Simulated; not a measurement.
# NbCuN2, first-principles data

NbCuN₂:
```
NbCuN2
1.0
    1.56069     0.90106     5.76699
   -1.56069     0.90106     5.76699
    0.00000    -1.80213     5.76699
Nb Cu N
1 1 2
Direct
  0.50000   0.50000   0.50000
  0.00000   0.00000   0.00000
  0.10531   0.10531   0.10531
  0.89469   0.89469   0.89469
```

Space group R-3m (No. 166); conventional cell a = b = 3.1214 Å, c = 17.3010 Å, α = β = 90.00°, γ = 120.00°.

Method: the unnamed program at the PBEsol level (PAW). The cell and atoms are relaxed at this level. Other levels are named where they apply.

**Cell and energy**

* **Volume per atom**: 12.17 Å³
* **Density**: 6.29 g/cm³
* **Formation energy from the elements (no fitted shifts)**: -0.50 eV/atom

**Electronic structure**

Band gap: 0.14 eV (indirect)
Valence-band maximum: at T
Conduction-band minimum: at L (3 equivalent valleys)
Smallest direct gap on the standard path: 0.59 eV
Electron effective mass: 0.12, 0.29, 1.0 mₑ (principal values)

**Magnetism**

- Magnetic order: non-magnetic (starting moments vanished)

**Mechanics**

- Elastic constants (relaxed ions, GPa) = C11 = 361, C12 = 94.7, C13 = 134, C14 = 0.6, C33 = 514, C44 = 11.9
- Mechanical stability = stable (all eigenvalues of C positive)

**Dielectric response**

- Electronic dielectric constant ε∞ (DFPT): 22.0 (xx = yy), 17.3 (zz)
- Static dielectric constant ε0 (ions relaxed, cell fixed): 247 (xx = yy), 25.1 (zz)
- Born charges (a third of the trace): Nb +8.08, Cu +0.24, N -4.16 e

**Phonons**

Highest zone-centre frequency (without LO–TO term): 775 cm^-1
Zone-centre stability: no imaginary mode at Γ

The start of the workflow was typed in or built on a structure type; neither database checked (COD, Materials Project) lists it. Whether it is the stable phase at ambient conditions was not checked. The cell was relaxed with PBEsol under the symmetry of its start. The workflow began spin-polarised and lost its moments. The references are the lowest solids computed at this level, not always the standard phases (solids in place of the gases). Scalar-relativistic: spin–orbit coupling is off unless named, which matters more the heavier the elements.

Potentials: the later of the program's two PAW sets.
